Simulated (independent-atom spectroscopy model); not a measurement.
X-ray fluorescence of La₆ZnSi₂S₁₄

Material: La₆ZnSi₂S₁₄, density 4.332 g/cm³ (from a DFT-relaxed cell). Simulated primary fluorescence of a thick homogeneous sample (Sherman equation, xraylib cascade cross sections); no secondary enhancement or detector response. Only a fixed set of main lines is modelled (Kα, Kβ; from Sc Lℓ, Lη, Lα, Lβ1-4,6,15, Lγ1-3; from Gd Mα and Mβ, which are rough), and Siegbahn partners within 80 eV are merged at their weighted mean. Lines under 1 keV or 0.3 % are left out.

Conditions: 17.479 keV photons, incidence 30°, take-off 60° from the surface.

| energy (keV) | assignment | relative intensity | depth (μm) |
| --- | --- | --- | --- |
| 2.307 | S Kα1,2 | 4.4 | 1.5 |
| 2.464 | S Kβ1,3 | 0.31 | 1.7 |
| 4.121 | La Lℓ | 1.9 | 3.8 |
| 4.529 | La Lη | 0.99 | 4.7 |
| 4.649 | La Lα1,2 | 65.1 | 5.0 |
| 5.042 | La Lβ1 | 45.6 | 6.0 |
| 5.062 | La Lβ4 | 10.1 | 6.0 |
| 5.143 | La Lβ3 | 16.0 | 6.2 |
| 5.212 | La Lβ6 | 0.74 | 6.4 |
| 5.384 | La Lβ2,15 | 14.6 | 6.9 |
| 5.792 | La Lγ1 | 5.7 | 4.5 |
| 6.069 | La Lγ2,3 | 4.0 | 4.0 |
| 8.631 | Zn Kα1,2 | 100.0 | 7.8 |
| 9.572 | Zn Kβ1,3 | 16.8 | 9.6 |

The depth is the 1/e sampling depth of each line in this geometry.

No peak is listed for Si: its lines are not excited, lie outside the range or fall under the cut.
